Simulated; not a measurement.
CaO (zinc blende, F-43m) at seven volumes, PBEsol in a plane-wave PAW code, scaled uniformly. One row is withheld.

```json
[
 {"V (Å³/atom)": "15.804", "P (GPa)": "9.36", "gap on the k-mesh (eV)": "3.61"},
 {"V (Å³/atom)": "16.325", "P (GPa)": "5.75", "gap on the k-mesh (eV)": "3.50"},
 {"V (Å³/atom)": "16.846", "P (GPa)": "?", "gap on the k-mesh (eV)": "?"},
 {"V (Å³/atom)": "17.367", "P (GPa)": "0.00", "gap on the k-mesh (eV)": "3.30"},
 {"V (Å³/atom)": "17.888", "P (GPa)": "-2.28", "gap on the k-mesh (eV)": "3.19"},
 {"V (Å³/atom)": "18.409", "P (GPa)": "-4.23", "gap on the k-mesh (eV)": "3.10"},
 {"V (Å³/atom)": "18.930", "P (GPa)": "-5.91", "gap on the k-mesh (eV)": "3.00"}
]
```

Problem. Fit the shown pressures and predict the withheld one.

Solution. Third-order Birch–Murnaghan: P = (3/2)B₀(x^(7/2) − x^(5/2))[1 + (3/4)(B′ − 4)(x − 1)] with x = (V₀/V)^(2/3). Least squares on the six rows gives V₀ = 17.367 Å³/atom, B₀ = 81.81 GPa, B′ = 4.10. At V = 16.846, x = 1.0205 and P = 2.65 GPa. The run itself gave 2.65 GPa.

Problem. Do the same for the gap.

Solution. A parabola in y = ln(V/V₀) gives E_g = 3.30 + (-3.4)y + (-1)y² eV; at y = -0.0305 that is 3.40 eV. The run gave 3.40 eV.

The start of the workflow was typed in or built on a structure type; neither database checked (COD, Materials Project) lists it. It is not the phase usual at ambient conditions (space group No. 225). The cell was relaxed with PBEsol under the symmetry of its start; its stability against distortions is not shown here.

Potentials: the earlier of the program's two PAW sets. The files were generated under PBE; for other functionals the program regenerates the frozen cores, and for LDA and PBEsol the local potential too.
